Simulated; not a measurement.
CaO (rock salt)

```
CELL_PARAMETERS angstrom
      0.00000     4.70779     4.70779
      2.35390     0.00000     2.35390
      2.35390     2.35390     0.00000
ATOMIC_POSITIONS crystal
  Ca 0.00000 0.00000 0.00000
  Ca 0.50000 0.00000 0.00000
  O  0.25000 0.50000 0.50000
  O  0.75000 0.50000 0.50000
```

The atoms are displaced by Q × the pattern below (from a DFPT mode at L = (0.5, 0.0, 0.0), largest move 1; Q in Å), at fixed cell. (q is in reciprocal vectors of the primitive cell; the cell shown is doubled to hold the pattern.)

```json
[
 {"atom": "O3", "x": "0.577", "y": "-0.577", "z": "-0.577"},
 {"atom": "O4", "x": "-0.577", "y": "0.577", "z": "0.577"}
]
```

Atoms not listed stay in place.

Computed with LDA (plane waves to 420 eV, PAW, scalar-relativistic). k mesh 6×12×12 (Γ-centred), Fermi-Dirac smearing 0.05 eV. Energies are smeared free energies. CaO was relaxed with its symmetry unable to fall. The relaxation of CaO began in Cmce and ended in this group. The zero of ΔE is the undisplaced structure.

```csv
Q (Å),ΔE (meV/cell)
-0.180,449
-0.120,200
-0.060,50
0.000,0
0.060,50
0.120,200
0.180,449
```

Q: Which DFPT wavenumber at L = (0.5, 0.0, 0.0) belongs to this mode?
A) 486 cm⁻¹
B) 324 cm⁻¹
C) 189 cm⁻¹

A: A, 486 cm⁻¹. The curvature of the scan gives 486 cm⁻¹

(A displaced cell: forces are minus the slopes of the energy, force constants its curvatures, and phonons follow from these.)
